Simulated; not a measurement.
## As started on an O site in cubic perovskite BaTiO3, 40 atoms, charge −1

Method: unnamed code, DFT, HSE06, PAW, plane waves.

Input:

```yaml
crystal:
  lattice:
    - [7.940420, 0.000000, 0.000000]
    - [0.000000, 7.940420, 0.000000]
    - [0.000000, 0.000000, 7.940420]
  atoms:
    - { symbol: Ba, position: [0.997093, 0.997236, 0.000299] }
    - { symbol: Ba, position: [0.991288, 0.991329, 0.500147] }
    - { symbol: Ba, position: [0.990459, 0.509614, 0.999719] }
    - { symbol: Ba, position: [0.994183, 0.505691, 0.500092] }
    - { symbol: Ba, position: [0.502824, 0.997509, 0.999827] }
    - { symbol: Ba, position: [0.515781, 0.984166, 0.500020] }
    - { symbol: Ba, position: [0.503127, 0.503260, 0.999055] }
    - { symbol: Ba, position: [0.509289, 0.509375, 0.498947] }
    - { symbol: Ti, position: [0.233597, 0.268507, 0.223655] }
    - { symbol: Ti, position: [0.231643, 0.266561, 0.775190] }
    - { symbol: Ti, position: [0.254909, 0.759569, 0.252092] }
    - { symbol: Ti, position: [0.254612, 0.758912, 0.758304] }
    - { symbol: Ti, position: [0.741130, 0.246088, 0.240569] }
    - { symbol: Ti, position: [0.740398, 0.246334, 0.746724] }
    - { symbol: Ti, position: [0.755037, 0.745744, 0.251061] }
    - { symbol: Ti, position: [0.754952, 0.746340, 0.753599] }
    - { symbol: O, position: [0.272466, 0.226772, 0.999397] }
    - { symbol: O, position: [0.248868, 0.748026, 0.996883] }
    - { symbol: O, position: [0.248645, 0.743474, 0.495271] }
    - { symbol: O, position: [0.752549, 0.250741, 0.001527] }
    - { symbol: O, position: [0.755874, 0.250999, 0.503264] }
    - { symbol: O, position: [0.749419, 0.750293, 0.997760] }
    - { symbol: O, position: [0.751223, 0.748764, 0.497094] }
    - { symbol: O, position: [0.998532, 0.253966, 0.232687] }
    - { symbol: O, position: [0.997697, 0.254739, 0.771793] }
    - { symbol: O, position: [0.994541, 0.750213, 0.248659] }
    - { symbol: O, position: [0.994266, 0.748753, 0.748039] }
    - { symbol: O, position: [0.511783, 0.256301, 0.238395] }
    - { symbol: O, position: [0.512050, 0.254175, 0.762303] }
    - { symbol: O, position: [0.500282, 0.749289, 0.247718] }
    - { symbol: O, position: [0.499494, 0.749653, 0.748022] }
    - { symbol: O, position: [0.245700, 0.987942, 0.237070] }
    - { symbol: O, position: [0.243734, 0.988218, 0.759609] }
    - { symbol: O, position: [0.245207, 0.502388, 0.226325] }
    - { symbol: O, position: [0.245962, 0.501524, 0.766734] }
    - { symbol: O, position: [0.750132, 0.000321, 0.249820] }
    - { symbol: O, position: [0.750689, 0.999131, 0.750105] }
    - { symbol: O, position: [0.751219, 0.505292, 0.249733] }
    - { symbol: O, position: [0.749782, 0.505278, 0.748932] }
    - { symbol: As, position: [0.265072, 0.235978, 0.499371] }
  symmetry: { detect: false }
kpoints:
  mp_grid: { grid: [1, 1, 1], shift: [0.25, 0.25, 0.25] }
hamiltonian:
  xc: hse06
total_charge: -1
scf:
  occupations: { method: fermi_dirac, width: 0.01 }
output:
  forces: true
  eigenvalues: true
  populations: true
  charged_corrections: { epsilon: 300 }
  eigenstates: { kpoints: [[0.25, 0.25, 0.25]], e_range: [-6.0, 6.0], localisation: true }
```

Launch command:

```sh
dft run in.yaml --threads 2 --pin off --max-ram 30400MiB --runs-dir r --events-out ev --progress --plain --backend cuda --devices 0, --max-vram 18GiB
```

The program printed, less machine lines and repeats, with […] for rows cut from tables:

```
Pseudopotentials: kind: paw
Functional definition: HSE06
  parameter a = 0.25
  parameter omega = 0.11/bohr
  exchange = pbe_x - a*pbe_x_sr(omega) + a*exact_x_sr(omega)
  correlation = pbe_c
Crystal: 40 atoms, lattice volume = 500.646 Å³
Basis set: ecut = 420 eV, 9795 PW (Γ), exchange–correlation on 108×108×108 points (8 copies of the dense FFT grid, shifted against one another)
Bands: 205, of which v1, the nominal top of the filled ones, is band 165 counted from 1 (164 counted from 0)
Symmetry: 1 space group operations
k-points: 1
Non-local potential: Ba, projectors of the file, l = 0: 3, l = 1: 2, l = 2: 2, l = 3: 2
Non-local potential: Ti, projectors of the file, l = 0: 3, l = 1: 2, l = 2: 3, l = 3: 1
Non-local potential: O, projectors of the file, l = 0: 2, l = 1: 2, l = 2: 1
Non-local potential: As, projectors of the file, l = 0: 2, l = 1: 2, l = 2: 3, l = 3: 1
PAW form: soft (Blöchl's): semilocal exchange-correlation on the pseudo side does not see the compensation charge
PAW frozen core: Ba, regenerated for the run's functional, and the local potential with it (the file was generated under x = pbe(κ = 0.804, μ = 0.2195149727645171), c = pbe(β = 0.06672455060314922))
PAW frozen core: Ti, regenerated for the run's functional, and the local potential with it (the file was generated under x = pbe(κ = 0.804, μ = 0.2195149727645171), c = pbe(β = 0.06672455060314922))
PAW frozen core: O, regenerated for the run's functional, and the local potential with it (the file was generated under x = pbe(κ = 0.804, μ = 0.2195149727645171), c = pbe(β = 0.06672455060314922))
PAW frozen core: As, regenerated for the run's functional, and the local potential with it (the file was generated under x = pbe(κ = 0.804, μ = 0.2195149727645171), c = pbe(β = 0.06672455060314922))
PAW one-centre angular grid: Ba, 194 points (default); XC on 64 Gauss nodes
PAW one-centre angular grid: Ti, 590 points (default); XC on 64 Gauss nodes
PAW one-centre angular grid: O, 110 points (default); XC on 96 Gauss nodes
PAW one-centre angular grid: As, 590 points (default); XC on 64 Gauss nodes
Initial density: superposition of atomic densities (neutral atoms scaled as one to the charged cell's electrons: chi_scale 0, normalization atom), corrected by the library's trained network
Initial wavefunctions: pseudopotential atomic-orbital guess
Functional: x = pbe(κ = 0.804, μ = 0.2195149727645171), c = pbe(β = 0.06672455060314922), warm-up for x = pbe(κ = 0.804, μ = 0.2195149727645171) + 0.25 (exact − pbe) at short range (hse, ω = 0.20786987370883472 Å⁻¹), c = pbe(β = 0.06672455060314922); HSE06 as pw.x's `hse` composes it (authors' and Libxc's form: `xc: wpbeh`)
SCF iter   1: F=—  HF=-85545.123326 eV  |F-HF|=—  |Δ(HF+E_count)|=         —  Δρ=8.75e-3  dr2=9.05e-1  ethr=1.77e-3  ⟨swp⟩=15.0  Hψ=1088  notcnv=0
preconditioner: auto → none  [insulator: Δε(μ)=1.424 eV  Ē_g=12.255 eV  σ=0.010 eV  W_gap=1.00  n_scr=146 (ndim 8)  ℏωp=26.6 eV  f_vac=0.000  D(μ)=0.00/eV (n_scr^D=0)]
iter 2 solved again at ethr=1.90e-5 eV; its pass at ethr=2.74e-4 eV (dr2=6.26e-2 eV) is discarded
SCF iter   2: F=—  HF=-85544.942553 eV  |F-HF|=—  |Δ(HF+E_count)|=   1.81e-1  Δρ=3.51e-3  dr2=6.29e-2  ethr=1.90e-5  ⟨swp⟩=7.0  Hψ=1017  notcnv=0
SCF iter   3: F=—  HF=-85544.929785 eV  |F-HF|=—  |Δ(HF+E_count)|=   1.28e-2  Δρ=1.48e-3  dr2=1.17e-2  ethr=1.90e-5  ⟨swp⟩=9.0  Hψ=533  notcnv=0  defer=2
SCF iter   4: F=—  HF=-85544.928579 eV  |F-HF|=—  |Δ(HF+E_count)|=   1.21e-3  Δρ=3.45e-4  dr2=4.82e-4  ethr=3.54e-6  ⟨swp⟩=8.0  Hψ=522  notcnv=0  defer=6
SCF iter   5: F=-85544.928664 eV  HF=-85544.928678 eV  |F-HF|=1.42e-5  |Δ(HF+E_count)|=   9.96e-5  Δρ=1.11e-4  dr2=4.05e-5  ethr=1.46e-7  ⟨swp⟩=6.0  Hψ=617  notcnv=0  defer=2
SCF 1 stopped early in 5 iterations: F = -85544.928664 eV  dr2 = 4.05e-5
  greatest PAW one-centre occupation: 0.999 electrons in one spin orbital (limit 2), on the As atom at site 39 (counted from 0), in its partial waves of l = 2
Initial density: handed on by an earlier stage of this run
Initial wavefunctions: those handed on with the density
Functional: x = pbe(κ = 0.804, μ = 0.2195149727645171) + 0.25 (exact − pbe) at short range (hse, ω = 0.20786987370883472 Å⁻¹), c = pbe(β = 0.06672455060314922); HSE06 as pw.x's `hse` composes it (authors' and Libxc's form: `xc: wpbeh`)
Exchange kernel: α = 0.2500, screened, ω = 0.2079 Å⁻¹, Wigner–Seitz truncation, v(0) = 773.8032 eV·Å³, q-mesh 1×1×1, nearest image of the exchange supercell L = 7.94 Å, pair-density grid 40×40×40, without the augmentation charges, whose exchange is taken in its separable form (sized by the pseudopotential files, 54×54×54 at the most)
Frozen-core exchange: fock
SCF iter   1: F=—  HF=-85579.376431 eV  |F-HF|=—  |Δ(HF+E_count)|=         —  Δρ=2.73e-2  dr2=5.76e0  ethr=1.23e-7  ⟨swp⟩=14.0  Hψ=1397  notcnv=0
preconditioner: auto → none  [insulator: Δε(μ)=2.476 eV  Ē_g=13.764 eV  σ=0.010 eV  W_gap=1.00  n_scr=146 (ndim 8)  ℏωp=25.7 eV  f_vac=0.000  D(μ)=0.00/eV (n_scr^D=0)]
SCF iter   2: F=—  HF=-85579.164026 eV  |F-HF|=—  |Δ(HF+E_count)|=   2.12e-1  Δρ=3.23e-2  dr2=6.44e0  ethr=1.23e-7  ⟨swp⟩=12.0  Hψ=1296  notcnv=0
SCF iter   3: F=—  HF=-85577.963284 eV  |F-HF|=—  |Δ(HF+E_count)|=    1.20e0  Δρ=4.54e-3  dr2=1.22e-1  ethr=1.23e-7  ⟨swp⟩=11.0  Hψ=1234  notcnv=0
SCF iter   4: F=—  HF=-85578.168035 eV  |F-HF|=—  |Δ(HF+E_count)|=   2.05e-1  Δρ=3.63e-3  dr2=8.77e-2  ethr=1.23e-7  ⟨swp⟩=7.0  Hψ=990  notcnv=0  defer=1
SCF iter   5: F=—  HF=-85578.147372 eV  |F-HF|=—  |Δ(HF+E_count)|=   2.07e-2  Δρ=1.16e-3  dr2=5.19e-3  ethr=1.23e-7  ⟨swp⟩=8.0  Hψ=931  notcnv=0
SCF iter   6: F=—  HF=-85578.150899 eV  |F-HF|=—  |Δ(HF+E_count)|=   3.53e-3  Δρ=9.63e-4  dr2=5.85e-3  ethr=1.23e-7  ⟨swp⟩=5.0  Hψ=753  notcnv=0
SCF iter   7: F=—  HF=-85578.149761 eV  |F-HF|=—  |Δ(HF+E_count)|=   1.14e-3  Δρ=2.16e-4  dr2=4.54e-4  ethr=1.23e-7  ⟨swp⟩=5.0  Hψ=713  notcnv=0
SCF iter   8: F=—  HF=-85578.149693 eV  |F-HF|=—  |Δ(HF+E_count)|=   6.80e-5  Δρ=8.70e-5  dr2=9.95e-5  ethr=1.07e-7  ⟨swp⟩=3.0  Hψ=375  notcnv=0
SCF iter   9: F=—  HF=-85578.149985 eV  |F-HF|=—  |Δ(HF+E_count)|=   2.92e-4  Δρ=1.82e-4  dr2=2.19e-4  ethr=1.09e-8  ⟨swp⟩=5.0  Hψ=582  notcnv=0
SCF iter  10: F=-85578.149935 eV  HF=-85578.149939 eV  |F-HF|=4.04e-6  |Δ(HF+E_count)|=   4.62e-5  Δρ=2.54e-5  dr2=1.11e-5  ethr=1.09e-8  ⟨swp⟩=4.0  Hψ=507  notcnv=0
SCF 2 stopped early in 10 iterations: F = -85578.149935 eV  dr2 = 1.11e-5
  Residual-converged pass: ⟨swp⟩=4.0  Hψ=659  notcnv=0  max |occ|·‖R‖ = 3.7e-6 eV (tolerance 6.7e-6 eV)  dr2=1.12e-5  dr2_onsite=3.34e-7  max |Δocc| = 0.0e0
  greatest PAW one-centre occupation: 1.000 electrons in one spin orbital (limit 2), on the Ti atom at site 14 (counted from 0), in its partial waves of l = 0
hybrid outer 1: dexx = +2.333e-1 eV, tail = 4.24e-4 eV
SCF iter   1: F=—  HF=-85578.143915 eV  |F-HF|=—  |Δ(HF+E_count)|=         —  Δρ=5.80e-5  dr2=1.05e-5  ethr=6.43e-7  ⟨swp⟩=6.0  Hψ=483  notcnv=0
preconditioner: auto → none  [insulator: Δε(μ)=1.756 eV  Ē_g=13.147 eV  σ=0.010 eV  W_gap=1.00  n_scr=146 (ndim 8)  ℏωp=25.7 eV  f_vac=0.000  D(μ)=0.00/eV (n_scr^D=0)]
SCF iter   2: F=—  HF=-85578.143937 eV  |F-HF|=—  |Δ(HF+E_count)|=   2.23e-5  Δρ=4.35e-5  dr2=1.23e-5  ethr=2.81e-9  ⟨swp⟩=5.0  Hψ=703  notcnv=0
SCF iter   3: F=—  HF=-85578.143935 eV  |F-HF|=—  |Δ(HF+E_count)|=   2.11e-6  Δρ=1.59e-5  dr2=1.45e-6  ethr=2.81e-9  ⟨swp⟩=3.0  Hψ=381  notcnv=0
SCF iter   4: F=—  HF=-85578.143935 eV  |F-HF|=—  |Δ(HF+E_count)|=   1.68e-7  Δρ=1.21e-5  dr2=1.69e-6  ethr=3.57e-10  ⟨swp⟩=4.0  Hψ=501  notcnv=0
SCF iter   5: F=—  HF=-85578.143935 eV  |F-HF|=—  |Δ(HF+E_count)|=   2.27e-7  Δρ=3.98e-6  dr2=1.48e-7  ethr=3.57e-10  ⟨swp⟩=3.0  Hψ=377  notcnv=0
SCF iter   6: F=—  HF=-85578.143936 eV  |F-HF|=—  |Δ(HF+E_count)|=   6.90e-7  Δρ=3.73e-6  dr2=7.27e-8  ethr=2.72e-11  ⟨swp⟩=7.0  Hψ=701  notcnv=0
SCF iter   7: F=-85578.143936 eV  HF=-85578.143936 eV  |F-HF|=3.41e-9  |Δ(HF+E_count)|=   1.33e-8  Δρ=9.00e-7  dr2=6.96e-9  ethr=2.16e-11  ⟨swp⟩=3.0  Hψ=433  notcnv=0
SCF 3 converged in 7 iterations: F = -85578.143936 eV  dr2 = 6.96e-9
  Residual-converged pass: ⟨swp⟩=3.0  Hψ=523  notcnv=0  max |occ|·‖R‖ = 1.8e-6 eV (tolerance 1.8e-6 eV)  dr2=7.48e-9  dr2_onsite=2.94e-10  max |Δocc| = 0.0e0
  greatest PAW one-centre occupation: 0.999 electrons in one spin orbital (limit 2), on the Ti atom at site 14 (counted from 0), in its partial waves of l = 0
hybrid outer 2: dexx = +9.804e-6 eV, tail = 8.65e-8 eV, Δε = 2.36e-3 eV (about 3.87e-5 eV left of the loop's levels), ΔF = 7.05e-3 eV/Å (tail 7.46e-4)
NSCF: frozen V_eff on 1 k-points
hybrid SCF converged: 2 outer / 17 inner (+5 warm-up), last move |dexx| = 9.80e-6 eV, tail = 8.65e-8 eV
Stability not checked: this state was not tested for a lower state beside it, because the functional holds exact exchange (a hybrid, or Hartree-Fock), whose exchange loop this test does not read (fock_operator; see scf.lower_state_search)
Free energy (F): -85578.143935 eV
Harris-Foulkes:  -85578.143935 eV  (|F-HF|=3.41e-9)
Internal energy: -85578.143935 eV  (E = F + TS)
E sigma→0 (E₀):  -85578.143935 eV
Fermi energy:    13.153742 eV
--- Per-component energies (eV) ---
  E_band       = -1739.807605
  E_kinetic    = 7788.513534
  E_local      = -17797.513594  (includes V_loc(G=0)·N_el)
  E_nonlocal   = 866.875006
  E_hartree    = 7326.015346
  E_xc         = -3189.867844
  E_vxc        = -3509.549483  (∫ρ·V_xc dr)
  E_exx        = -985.470713  (= α·E_x^exact, valence–valence)
  E_paw        = -55461.155398  (= ΣΔE_a)
  E_vpaw       = -1769.278156  (= ΣTr[D̂ρ^β])
  E_aug_tail   = 0.056721  (compensation charges beyond the density's cutoff)
  E_ewald      = -24121.662223
  E_core_change = -3.934743  (= ΣΔE_core)
  E_smearing   = -0.000000  (= −TS)
  E_closure    = -0.000029  (closes the sum)
  E_deformation_potential = -22.687396  (in the stress; not in F)
  Σ components = -85578.143935   (vs F -85578.143935, Δ=-1.46e-11)
--- Forces (eV/Å), atoms counted from 1 ---
  atom   1  Ba     0.00577351    -0.00142775     0.00471613
  atom   2  Ba     0.05138447     0.06150864    -0.00516234
  atom   3  Ba     0.00600001    -0.01065556     0.00211784
  atom   4  Ba     0.05921196    -0.05428655    -0.00821493
  atom   5  Ba    -0.00955653     0.00705201    -0.00499356
  atom   6  Ba    -0.05480166     0.06043468    -0.00448850
  atom   7  Ba     0.00224366    -0.00558848    -0.00689375
  atom   8  Ba    -0.06203904    -0.05027108     0.00459335
  atom   9  Ti    -0.05140536     0.01298723     0.13120772
  atom  10  Ti    -0.00964130     0.04566314    -0.12738725
  atom  11  Ti    -0.04705734     0.21087413    -0.01058610
  atom  12  Ti    -0.04056745     0.19110839     0.08241989
  atom  13  Ti    -0.19203148     0.04639587    -0.08728679
  atom  14  Ti    -0.21682421     0.05088788     0.02245057
  atom  15  Ti     0.06467721    -0.06150043     0.01339749
  atom  16  Ti     0.06294147    -0.05467567     0.01926004
  atom  17  O     -0.16694014     0.17077237     0.00062537
  atom  18  O      0.01669856     0.03781292    -0.10984575
  atom  19  O      0.04043054     0.03953546    -0.07772587
  atom  20  O     -0.03878726    -0.00766749     0.10224063
  atom  21  O     -0.03438650    -0.03781766     0.07632637
  atom  22  O      0.00784164    -0.00441822    -0.04260849
  atom  23  O      0.00829198    -0.00072260    -0.03187393
  atom  24  O      0.02868323     0.00731686    -0.06853006
  atom  25  O      0.04073808    -0.00484519    -0.00169032
  atom  26  O     -0.16309726    -0.00562178    -0.00336369
  atom  27  O     -0.15169707     0.00345367     0.02159574
  atom  28  O      0.40749734    -0.04873342    -0.03840501
  atom  29  O      0.44285331    -0.04360758     0.01540134
  atom  30  O      0.01165276     0.00313704     0.01467869
  atom  31  O      0.00466442     0.00405518     0.03110563
  atom  32  O      0.04646871    -0.43393996    -0.01981007
  atom  33  O      0.04942269    -0.40965094     0.04316098
  atom  34  O      0.00761743    -0.04470008     0.00056368
  atom  35  O     -0.00945922    -0.03114933     0.06205039
  atom  36  O      0.00486107    -0.01492473    -0.01468432
  atom  37  O     -0.00024356    -0.02513757    -0.00130848
  atom  38  O      0.00145838     0.14214925    -0.00673461
  atom  39  O      0.00408420     0.13717951     0.01886489
  atom  40  As    -0.12687350     0.11894734     0.00485541
  max |Σ_I F_I| component: 8.78e-5 eV/Å
--- Charged-cell corrections in eV (Makov–Payne, q = -1.000 e, ε = 300.000) ---
  F (periodic)     = -85578.143935  (uncorrected; the corrections below are reported, never added to it)
  E_corr1          = +0.008576  (monopole, q²α_M/2εL)
  F Makov-Payne    = -85578.135360  (F + E_corr1; no measured alignment; for a localised charge, not one spread in a band: unchecked)
--- Band table (eV) ---
  k-point 0: bands = ["-50.7500", "-50.7349", "-50.3564", "-50.3547", "-50.3498", "-50.3377", "-49.5107", "-49.5065", "-25.4242", "-25.4036", "-25.3992", "-25.3901", "-25.3884", "-25.3744", "-25.0487", "-25.0448", "-25.0399", "-25.0312", "-25.0305", "-25.0262", "-25.0252", "-25.0147", "-25.0136", "-25.0059", "-24.9726", "-24.9601", "-24.7230", "-24.4429", "-24.3661", "-24.2774", "-24.2742", "-24.2 …
--- Löwdin populations: 40 sites ---
  site symbol       q [e]
     0     Ba      8.2177
     1     Ba      8.2200
     2     Ba      8.2124
     3     Ba      8.2249
     4     Ba      8.2200
     5     Ba      8.2149
     6     Ba      8.2175
     7     Ba      8.2196
     8     Ti     10.8560
     9     Ti     10.8556
    10     Ti     10.6562
    11     Ti     10.6576
    12     Ti     10.6564
    13     Ti     10.6547
    14     Ti     10.6509
    15     Ti     10.6506
    16      O      6.8538
    17      O      6.9331
    18      O      6.9836
    19      O      6.9342
    20      O      6.9833
    21      O      6.9606
    22      O      6.9837
    23      O      6.9314
    24      O      6.9296
    25      O      6.9526
    26      O      6.9517
    27      O      6.9045
    28      O      6.8956
    29      O      6.9737
    30      O      6.9746
    31      O      6.8971
    32      O      6.9050
    33      O      6.9290
    34      O      6.9307
    35      O      6.9748
    36      O      6.9742
    37      O      6.9552
    38      O      6.9577
    39     As     15.9714
  spilling = 0.009012 (of n_electrons = 330.000000)
```

Total energies depend on the potentials used, so only differences within one code and one set of settings carry meaning.

The atoms are those of an earlier PBEsol relaxation. One k point and one spin start were run, so the state needn't be the lowest, and an added charge can sit in a band of the host.

Time: 48 s of wall time on one NVIDIA H100 with 2 processor threads, on a host shared with other runs; peak host memory 1.9 GiB.
